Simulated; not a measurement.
Relaxed KNbO₃ (tetragonal-perovskite type, space group P4mm):

```
KNbO3
1.0
    3.99268     0.00000     0.00000
    0.00000     3.99268     0.00000
    0.00000     0.00000     4.22274
Nb K O
1 1 3
Direct
  0.50000   0.50000   0.45861
  0.00000   0.00000   0.94096
  0.50000   0.50000   0.89285
  0.50000   0.00000   0.40679
  0.00000   0.50000   0.40679
```

Two-dimensional scan of atom 4 (O, nearest neighbour Nb at 2.008 Å; its periodic images, 4.0 Å or more away, move with it): u runs along (1.000, 0.000, 0.000), v along (0.000, 0.000, 1.000) (Cartesian). Cell and other atoms are fixed.

Level of theory: PBE (plane waves to 420 eV, PAW, scalar-relativistic). k mesh 7×7×6 (Γ-centred), Fermi-Dirac smearing 0.05 eV. The energy includes the smearing's −TS. KNbO3 is run without spin polarisation. KNbO3 was relaxed with its symmetry unable to fall. This is a high-temperature form of KNbO3. ΔE is measured from the undisplaced structure. Axes are in Å.

What ΔE (meV/cell) does the calculation give at all points of the grid u = -0.500, -0.333, -0.167, 0.000, 0.167, 0.333, 0.500 by v = -0.500, -0.333, -0.167, 0.000, 0.167, 0.333, 0.500?

ΔE (meV/cell), with u across and v down:

```csv
v \ u,-0.500,-0.333,-0.167,0.000,0.167,0.333,0.500
-0.500,1801,1189,841,729,841,1189,1801
-0.333,1175,682,400,310,400,682,1175
-0.167,801,386,149,74,149,386,801
0.000,640,272,65,0,65,272,640
0.167,660,315,125,67,125,315,660
0.333,850,504,317,261,317,504,850
0.500,1226,852,651,591,651,852,1226
```

(A displaced cell: forces are minus the slopes of the energy, force constants its curvatures, and phonons follow from these.)
